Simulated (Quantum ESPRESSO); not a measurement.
Field gradients of CaHCl from the PAW reconstruction of the field gradient on a scalar-relativistic PBE ground state (a modified build of Quantum ESPRESSO, JTH datasets). The input of pw.x:

```
&CONTROL
  calculation = 'scf'
  prefix = 'x'
  pseudo_dir = './pseudo'
  outdir = './out'
  tprnfor = .true.
/
&SYSTEM
  ibrav = 0
  nat = 6
  ntyp = 3
  ecutwfc = 60
  ecutrho = 240
  occupations = 'fixed'
  nbnd = 22
/
&ELECTRONS
  conv_thr = 1e-11
/
ATOMIC_SPECIES
Ca 40.078 Ca.GGA_PBE-JTH.UPF
H 1.008 H.GGA_PBE-JTH.UPF
Cl 35.450 Cl.GGA_PBE-JTH.UPF
CELL_PARAMETERS angstrom
    3.797596600000     0.000000000000     0.000000000000
    0.000000000000     3.797596600000     0.000000000000
    0.000000000000     0.000000000000     6.971838100000
ATOMIC_POSITIONS crystal
Ca     0.000000000000     0.500000000000     0.811298168800
Ca     0.500000000000     0.000000000000     0.188701831200
H      0.500000000000     0.500000000000     0.000000000000
H      0.000000000000     0.000000000000     0.000000000000
Cl     0.500000000000     0.000000000000     0.655870192400
Cl     0.000000000000     0.500000000000     0.344129807600
K_POINTS automatic
6 6 4 0 0 0
```
The cell was made here from a computed Materials Project entry: strained by +1 % along the unique axis and by -0.5 % across it, atoms relaxed (PBE without dispersion, pw.x of Quantum ESPRESSO, symmetry kept). The parent is CaHCl in P4/nmm; whether this form has been observed was not checked. Stability against distortions was not tested.

Vzz is the sum of three terms, each taken along its main axis: the smooth valence density, the ions (nucleus and frozen core) with the augmentation charges of all other spheres, and the all-electron minus smooth density in the atom's own sphere. The split hangs on the datasets.  Cores are frozen. Against all-electron runs on small test molecules, this scheme's |Vzz| missed by −3 to −9 % on Cl. Ca had no test against all-electron runs.

| site | smooth valence density | ions and other spheres | own sphere | Vzz (a.u.) |
|---|---|---|---|---|
| Ca (atoms 1, 2) | 0.043 | -0.042 | (withheld) | (withheld) |
| Cl (atoms 5, 6) | 0.025 | -0.034 | (withheld) | (withheld) |

Task: Some entries are withheld; supply them.

Result: 
- Ca (atoms 1, 2), own sphere: 0.112
- Ca (atoms 1, 2), Vzz (a.u.): 0.113
- Cl (atoms 5, 6), own sphere: -0.176
- Cl (atoms 5, 6), Vzz (a.u.): -0.185
